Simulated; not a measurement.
A: Ti (space group P6/mmm), a = 4.5145 Å, b = 4.5145 Å, c = 2.7992 Å, α = 90.00°, β = 90.00°, γ = 120.00°
B: ZnSiP2 (chalcopyrite), a = b = 5.353 Å, c = 10.445 Å, α = β = γ = 90.00°
C: BaSi2 (space group P-3m1), a = 4.035 Å, b = 4.035 Å, c = 5.199 Å, α = 90.00°, β = 90.00°, γ = 120.00°
D: SiC (6H type, space group P6_3mc), a = b = 3.0789 Å, c = 15.1069 Å, α = β = 90.00°, γ = 120.00°

Scan: energy against volume (even scaling of the relaxed cell, symmetry kept). All come from one method, each on a k mesh of its own. All were relaxed with their symmetry unable to fall. Relaxed ZnSiP2 has the space group of a phase filed in the COD or a table of measured cells, and wasn't matched to it further. This structure of BaSi2 comes from the Materials Project and wasn't matched to a measured cell, so whether it has been observed is unchecked; the measured ambient cells at hand have space group No. 62. This structure of Ti comes from the Materials Project and wasn't matched to a measured cell, so whether it has been observed is unchecked; the measured ambient cells at hand have space group No. 194 or 229. Ti is run without spin polarisation.

### Question
Rank these by bulk modulus at fixed cell shape (fitted) (highest first), as PBEsol (plane waves to 420 eV, PAW, scalar-relativistic) gives it.

### Answer
D (222 GPa), A (120 GPa), B (92.4 GPa), C (58.5 GPa)

(Under strain, the slope of the energy per volume gives the stress and its curvature an elastic modulus.)
